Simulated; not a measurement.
Method: PBEsol, scalar-relativistic; no spin polarisation; PAW, 600 eV, Γ-centred 8×8×8 mesh, 0.05 eV Gaussian smearing. The datasets are the program's generated set soft_2.

The calculation on XAg, where X is one element, gave:

```yaml
Space_group: Pm-3m (No. 221)
Conventional_cell: a = 3.883 Å, b = 3.883 Å, c = 3.883 Å, α = 90.00°, β = 90.00°, γ = 90.00°
Volume: 29.28 Å³/atom
Band_gap: zero (metallic)
Density_of_states_at_the_Fermi_level: about 0.7 states/(eV·atom)
f_electrons_orthogonalised_atomic_orbitals: X 0.42
Formation_energy_from_the_elements_0_K_uncorrected: -0.24 eV/atom
Bulk_modulus_Birch–Murnaghan: 53 GPa
```

Sites: X on 1a, Ag on 1b.

Which element is X?
A. Fr
B. Th
C. Pa
D. Ac

D. X is Ac, so the compound is AcAg.

The cell came from substitution into a structure type; no database entry of this phase was matched, which doesn't show that none exists.

Scalar-relativistic only: spin–orbit splittings of the heavy atoms' levels are missing.

Time and hardware: 5 of the runs behind this (PBEsol single point; inputs of 2 atoms) took 3 to 8.6 s of wall time each (median 3.1 s), on 4 threads (processor not recorded). The program was a development build.
